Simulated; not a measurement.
KTaO₃:
Space group Pm-3m (No. 221); a = b = c = 3.990 Å, α = β = γ = 90.00°

```csv
atom,site,symmetry,x,y,z
K,1a,m-3m,0.0000,0.0000,0.0000
Ta,1b,m-3m,0.5000,0.5000,0.5000
O,3c,4/mm.m,0.0000,0.5000,0.5000
```

This is the r²SCAN-relaxed structure.

Problem. All from r²SCAN in a plane-wave PAW code, unless another level is named. Estimate the Bader charges.

Solution. K +0.84, Ta +3.04, O -1.29 e.

The r²SCAN relaxation kept the symmetry of its start. The run is not spin-polarised. Spin–orbit coupling is left out wherever it is not named.

Potentials: the later of the program's two PAW sets.
